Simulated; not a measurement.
BaS:
```xyz
4
Lattice="4.4618 0.0000 0.0000 0.0000 4.4618 0.0000 0.0000 0.0000 33.0000" Properties=species:S:1:pos:R:3 pbc="T T F"
Ba     0.0000     2.2309    14.9383
S      2.2309     0.0000    14.9636
S      0.0000     2.2309    18.0364
Ba     2.2309     0.0000    18.0617
```
Free-standing layer in the xy plane with vacuum along z and no interaction between images.

Relaxed with PBE. Special points in fractions of this cell's reciprocal vectors: M (0.500, 0.500, 0.000); Γ (0.000, 0.000, 0.000); X (0.000, 0.500, 0.000).

Q: List the band energies nearest the valence-band maximum at these points for PBE (plane waves, PAW).

A: In eV from the valence-band maximum; about four levels below and three above (degenerate sets whole), none deeper than 8.9 eV; … stands for higher levels left out; points with the same levels are listed once.

| k | below | above |
|---|---|---|
| M | -0.40 -0.40 -0.17 -0.17 | 2.87 2.87 … |
| Γ | -0.08 -0.08 0.00 0.00 | 2.34 2.77 3.25 |
| X | -1.01 -1.01 -0.71 -0.71 | … |

Space group P4/nmm (square). The layer was typed in or built on a layer type; whether it exists free-standing was not checked. Symmetry was held in the PBE relaxation; its stability against distortions is not shown here. Spin–orbit coupling is left out wherever it is not named.

Potentials: the later of the program's two PAW sets.
